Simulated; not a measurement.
Here is the system:

ZrO:
```
CELL_PARAMETERS angstrom
      5.24836     0.00000     0.00000
     -2.62418     4.54521     0.00000
      0.00000     0.00000     3.16591
ATOMIC_POSITIONS crystal
  Zr 0.00000 0.00000 0.00000
  Zr 0.33333 0.66667 0.50000
  Zr 0.66667 0.33333 0.50000
  O  0.40670 0.00000 0.00000
  O  0.59330 0.59330 0.00000
  O  0.00000 0.40670 0.00000
```

This is the PBEsol-relaxed structure.

Task: All from PBEsol in a plane-wave PAW code, unless another level is named. Estimate the highest zone-centre frequency.

Result: 534 cm^-1.

Task: Predict the bulk modulus (Birch–Murnaghan fit).

Result: 213 GPa.

Space group P-62m. The start of the workflow was typed in or built on a structure type; neither database checked (COD, Materials Project) lists it. COD files the formula under space group No. 225. Whether it is the stable phase at ambient conditions was not checked. The cell was relaxed with PBEsol under the symmetry of its start; its stability against distortions is not shown here. The run is not spin-polarised. As this level gives no gap, phonon frequencies hold no LO–TO term and depend on the k-mesh and smearing (Fermi–Dirac, 0.1 eV here).

Potentials: the earlier of the program's two PAW sets. The files were generated under PBE; for other functionals the program regenerates the frozen cores, and for LDA and PBEsol the local potential too.
